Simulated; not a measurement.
Input:

BeSe:
```xyz
2
Lattice="0.0000 2.5645 2.5645 2.5645 0.0000 2.5645 2.5645 2.5645 0.0000" Properties=species:S:1:pos:R:3 pbc="T T T"
Se     3.8467     3.8467     3.8467
Be     0.0000     0.0000     0.0000
```

This is the PBEsol-relaxed structure.

Problem. All from plane-wave PAW PBEsol, unless another level is named. Give the Born charges (a third of the trace).

Solution. Se -1.53, Be +1.53 e.

Problem. What about the largest static χ(2) component?

Solution. 4.8 pm/V.

Problem. Give the electronic dielectric constant ε∞ (DFPT).

Solution. 6.11.

Problem. Predict the Bader charges.

Solution. Se -1.57, Be +1.57 e.

Space group F-43m (zinc blende). Symmetry was held in the PBEsol relaxation. Spin–orbit coupling is left out wherever it is not named.

Potentials: the later of the program's two PAW sets.
